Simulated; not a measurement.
Monolayer InSe (GaSe-type, P-6m2 in the vacuum cell, 4 atoms) under equal strain ε along x and y, atoms relaxed, plane-wave PAW r²SCAN+D4. Strained cells keep size and symmetry, so buckling is not allowed; words on stability below refer to the unstrained layer.

```
ε (%)  tension xx (N/m)  gap on the k-mesh (eV)
-----  ----------------  ----------------------
-4                -3.59                    2.61
-2                -1.65                    2.39
0                  0.00                    2.02
2                     ?                       ?
4                  2.54                    1.29
```

**Question.** Fit the shown tensions and predict the withheld one.

**Answer.** A parabola gives σ = 0.01 + 76.6ε + (-331)ε² N/m, whose slope estimates C11 + C12. At ε = 0.02 that is 1.41 N/m. The run itself gave 1.39 N/m.

**Question.** Do the same for the gap, with a straight line.

**Answer.** E_g = 1.99 + (-16.87)ε eV gives 1.65 eV. The run gave 1.64 eV.

A layer that has been made, often on a substrate. Symmetry was held in the r²SCAN+D4 relaxation; whether a distortion lowers the energy is not shown. Scalar-relativistic: spin–orbit coupling is off unless named, which matters more the heavier the elements.

Potentials: the later of the program's two PAW sets.
